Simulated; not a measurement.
ZnTe (wurtzite, P6_3mc), the unnamed program at the PBE level (PAW), all energies at zero smearing, with the estimated change up to a 700 eV cutoff added, with one set of potentials and settings (totals compare only within such a set). Cell of 4 atoms (2 Zn, 2 Te): -20599.831 eV.

```csv
element,reference phase,E (eV/atom)
Zn,"C2/m, 3 atoms in the cell",-3319.0295
Te,"P3_221, 3 atoms in the cell",-6979.9590
```

Formation energy per atom, worked out: (-20599.831 − 2×(-3319.0295) − 2×(-6979.9590))/4 = -0.464 eV/atom (-45 kJ per mol of atoms), at 0 K, without zero-point energy or fitted corrections.

The first step of the workflow began from a Materials Project structure, measured or hypothetical; the Crystallography Open Database files this formula in space group No. 186, but the cells were not matched. It is not the phase usual at ambient conditions (space group No. 216). The cell was relaxed with PBE under the symmetry of its start; its stability against distortions is not shown here. The references are the lowest solids computed at this level, not always the standard phases. Spin–orbit coupling is left out wherever it is not named.

Potentials: the later of the program's two PAW sets.
